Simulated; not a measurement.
GdGe:
```
GdGe
1.0
    2.14548    -5.43486     0.00000
    2.14548     5.43486     0.00000
    0.00000     0.00000     4.00291
Gd Ge
2 2
Cartesian
  2.14548   3.90176   3.00218
  2.14548  -3.90176   1.00073
  2.14548   0.86870   3.00218
  2.14548  -0.86870   1.00073
```
The run started spin-polarised and ended ferromagnetic.

Relaxed with r²SCAN. Special points in fractions of this cell's reciprocal vectors: Γ (0.000, 0.000, 0.000); Y (-0.500, 0.500, 0.000); C0 (-0.289, 0.711, 0.000); Σ0 (0.289, 0.289, 0.000); Z (0.000, 0.000, 0.500); A0 (0.289, 0.289, 0.500); E0 (-0.289, 0.711, 0.500); T (-0.500, 0.500, 0.500); S (0.000, 0.500, 0.000); R (0.000, 0.500, 0.500).

**Question.** List the band energies nearest the Fermi level at these points for plane-wave PAW r²SCAN.

**Answer.** In eV from the Fermi level; about four levels below and three above (degenerate sets whole), none deeper than 8.9 eV; points with the same levels are listed once.

```csv
k,below,above
Γ ↑,-2.27 -1.68 -1.63 0.00,0.44 0.93 2.10
Y ↑,-2.00 -1.95 -1.48 -1.15,1.11 1.52 1.59
C0 ↑,-2.76 -2.75 -2.31 -0.14,0.35 0.55 1.55
Z ↑,-2.42 -2.42 -1.68 -1.68,2.70 2.70 3.50 3.50
A0 ↑,-2.33 -2.33 -0.98 -0.98,2.12 2.12 3.71 3.71
T ↑,-1.86 -1.86 -0.51 -0.51,1.42 1.42 1.82 1.82
S ↑,-3.50 -2.73 -2.22 -0.40,0.47 1.21 1.81
R ↑,-2.53 -2.53 -1.18 -1.18,3.06 3.06 3.19 3.19
Γ ↓,-2.58 -2.12 -1.69 -0.79,0.52 0.85 1.17
Y ↓,-1.95 -1.81 -0.77 -0.44,0.63 1.27 1.44
C0 ↓,-4.27 -2.57 -2.40 -2.07,0.54 0.78 1.10
Z ↓,-2.06 -2.06 -0.51 -0.51,1.45 1.45 1.52 1.52
A0 ↓,-3.47 -3.47 -1.89 -1.89,0.43 0.43 1.28 1.28
T ↓,-4.11 -4.11 -1.68 -1.68,0.17 0.17 1.33 1.33
S ↓,-4.26 -2.78 -2.56 -2.05,0.40 1.10 1.31
R ↓,-3.20 -3.20 -2.07 -2.07,0.26 0.26 1.44 1.44
```

Space group Cmcm. The first step of the workflow began from a Materials Project structure, measured or hypothetical; the Crystallography Open Database copy checked does not list it. Its standing as an ambient phase is unchecked. The cell was relaxed with r²SCAN under the symmetry of its start; its stability against distortions is not shown here. The final state is ferromagnetic, chosen from 2 collinear starts compared on coarse meshes (ties went to the first, and starts can fall back to one state), not a proven ground state. Caveat: open 4f shells can settle in a state that is not the lowest. Other orbital occupations within this spin state were not tried. No Hubbard U is applied. Scalar-relativistic: spin–orbit coupling is off unless named, which matters more the heavier the elements.

Potentials: the later of the program's two PAW sets.
